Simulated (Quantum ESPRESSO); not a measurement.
## MgH₄(ClO)₂ (changed cell): field gradients at the nuclei

```xyz
9
Lattice="3.9853 -4.3256 0.0000 3.9853 4.3256 0.0000 -0.9520 0.0000 3.5402" Properties=species:S:1:pos:R:3 pbc="T T T"
Mg     0.0000     0.0000     0.0000
H      2.4482    -1.6703     3.0147
H      4.5703     1.6703     0.5255
H      4.5703    -1.6703     0.5255
H      2.4482     1.6703     3.0147
Cl     5.7763     0.0000     1.3569
Cl     1.2423     0.0000     2.1833
O      3.9853    -2.2608     0.0000
O      3.9853     2.2608     0.0000
```
The cell was made here from a computed Materials Project entry: strained by +2 % along the unique axis and by -1 % across it, atoms relaxed (PBE without dispersion, pw.x of a modified build of Quantum ESPRESSO, symmetry kept). The parent is MgH4(ClO)2 in C2/m; whether this form has been observed was not checked. Stability against distortions was not tested.

Convention: |Vzz| is the largest principal value, η_Q = (Vxx − Vyy)/Vzz, |C_Q| = |eQVzz/h|. Cores are frozen. Against all-electron runs on small test molecules, this scheme's |Vzz| missed by −3 to +1 % on H, −3 to −9 % on Cl, −2 to +6 % on O. Mg had no test against all-electron runs. The structure is static (0 K, no zero-point motion).

Quadrupole moments taken as inputs (sizes, barn, from the tables of PySCF and pymatgen): ²⁵Mg 0.199, ²H 0.00286, ³⁵Cl 0.0817, ¹⁷O 0.0256.

**Question.** What do the calculations give at each independent site (field gradients by a PBE PAW density (pw.x of Quantum ESPRESSO, JTH datasets) with the all-electron reconstruction of Petrilli and co-workers, 30 Ha, k-mesh 4×4×6 through Γ)?

**Answer.** 
| site | site symmetry | Vzz (10²¹ V/m²) | η_Q | ∣C_Q∣ (MHz) |
|---|---|---|---|---|
| Mg (atom 1) | 2/m | -1.95 | 0.27 | 9.40 (²⁵Mg) |
| H (atoms 2, 3, 4, 5) | 1 | 3.59 | 0.14 | 0.25 (²H) |
| Cl (atoms 6, 7) | m | -3.07 | 0.81 | 6.07 (³⁵Cl) |
| O (atoms 8, 9) | 2 | -15.53 | 0.63 | 9.61 (¹⁷O) |
